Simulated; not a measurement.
GeTe (alpha-GeTe type, space group R3m)

```
CELL_PARAMETERS angstrom
      2.09351     1.20869     3.68680
     -2.09351     1.20869     3.68680
      0.00000    -2.41737     3.68680
ATOMIC_POSITIONS crystal
  Ge 0.23184 0.23184 0.23184
  Te 0.76816 0.76816 0.76816
```

In this cell atom 1 (Ge, nearest neighbour Te at 2.815 Å; its periodic images, 4.19 Å or more away, move with it) is moved by u·(1.000, 0.000, 0.000) + v·(0.000, 1.000, 0.000); the rest is frozen.

The numbers are results of r2SCAN (plane waves to 500 eV, PAW, scalar-relativistic), not measurements. k mesh 8×8×8 (Γ-centred), Fermi-Dirac smearing 0.05 eV. The energy includes the smearing's −TS. Points where atoms come too close for the PAW data are left out (x in tables, blank in figures). As the smearing reaches across the gap at some points, energies and forces of such displacements shift with the k mesh and the smearing. GeTe was relaxed with its symmetry unable to fall. Spin-orbit coupling is left out, though Te is heavy. The zero of ΔE is the undisplaced structure. Axes are in Å.

```csv
ΔE (meV/cell),u = -0.930,u = -0.465,u = 0.000,u = 0.465,u = 0.930
v = -0.930,2010,2318,2532,2318,2010
v = -0.465,1135,[?],359,[?],1135
v = 0.000,1614,[?],0,[?],1614
v = 0.465,3514,850,210,850,3514
v = 0.930,x,1898,927,1898,x
```

### Question
Some entries are withheld; supply them.

### Answer

- v = -0.465, u = -0.465: 520
- v = -0.465, u = 0.465: 520
- v = 0.000, u = -0.465: 284
- v = 0.000, u = 0.465: 284

(For displaced atoms, the force is minus the slope of the energy, and its curvature is a force constant, which sets phonon frequencies.)
